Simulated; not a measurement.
Polymorphs of Bi, each relaxed with plane-wave PAW PBEsol:

A: diamond (Fd-3m)
a = b = c = 7.1658 Å, α = β = γ = 90.00°

```tsv
atom	site	symmetry	x	y	z
Bi	8b	-43m	0.5000	0.5000	0.5000
```

B: A7 (α-As type) (R-3m)
a = b = 4.525 Å, c = 11.649 Å, α = β = 90.00°, γ = 120.00°

```csv
atom,site,symmetry,x,y,z
Bi,6c,3m,0.0000,0.0000,0.2367
```

C: fcc (Cu type) (Fm-3m)
a = 4.947 Å, b = 4.947 Å, c = 4.947 Å, α = 90.00°, β = 90.00°, γ = 90.00°

| atom | site | symmetry | x | y | z |
|---|---|---|---|---|---|
| Bi | 4a | m-3m | 0.0000 | 0.0000 | 0.0000 |

Put the candidates in order of energy per atom at 0 K, lowest first, for PBEsol.

B (+0 meV/atom), C (+147 meV/atom), A (+275 meV/atom)

Typed or built starts, not in the databases checked: A; C. Not the usual ambient phase: A; C. Unstable at this level: A; C. All cells were relaxed under the symmetry of their starts (and spin orders); stability against distortions was not tested throughout. Spin–orbit coupling is left out wherever it is not named.

Energies hold the estimated change up to a 700 eV cutoff; steps of a few meV lie near the error of the meshes.

Potentials: the earlier of the program's two PAW sets. The files were generated under PBE; for other functionals the program regenerates the frozen cores, and for LDA and PBEsol the local potential too.
